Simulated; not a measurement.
Given:

CdS:
```
CELL_PARAMETERS angstrom
      0.00000     2.74737     2.74737
      2.74737     0.00000     2.74737
      2.74737     2.74737     0.00000
ATOMIC_POSITIONS crystal
  S  0.00000 0.00000 0.00000
  Cd 0.50000 0.50000 0.50000
```

This is the PBE-relaxed structure.

Q: All from plane-wave PAW PBE, unless another level is named. Predict the smallest direct gap on the standard path.

A: 1.60 eV.

Q: Next, the conduction-band minimum?

A: at X (3 equivalent valleys).

Q: Give the valence-band maximum.

A: on the K–Γ line, 46 % of the way from K.

Q: Predict the weight of the conduction-edge state by species (Voronoi cells).

A: Cd 74 %, S 26 %.

Q: And the weight of the valence-edge state by species (Voronoi cells)?

A: S 86 %, Cd 14 %.

Space group Fm-3m (rock salt). This is a known high-pressure phase of the composition, computed here at zero pressure and temperature. The PBE relaxation kept the symmetry of its start; whether a distortion lowers the energy is not shown. Spin–orbit coupling is left out wherever it is not named.

Potentials: the later of the program's two PAW sets.
